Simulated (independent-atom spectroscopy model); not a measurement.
Calculated for a thin film: kinematic factor at the mean atomic weight, Rutherford cross section in the laboratory frame with L'Ecuyer screening, area = atoms × cross section. Energy loss, isotope splitting and nuclear resonances are left out, resolution is ideal, and atoms about as light as the ion give no peak. Conditions: 2 MeV ⁴He ions, scattering angle 170°.

Task: Which composition gives this spectrum?

```csv
energy (keV),relative intensity
147,2.0
725,27.4
1497,100.0
```

In this model the signal per atom, relative to the largest, is 0.00657 for the peak at 147, 0.0914 for the peak at 725, 1.00 for the peak at 1497.

A. LiMn₃O₆
B. Li₂Mn₃O₇
C. Li₃MnO₃
D. LiMnO₂

Result: C. Assignments: 147 Li, 725 O, 1497 Mn. Intensity over signal per atom gives Li 2.0/0.00657 ≈ 300, O 27.4/0.0914 ≈ 300, Mn 100.0/1.00 ≈ 100, in the ratio 3 : 3 : 1.
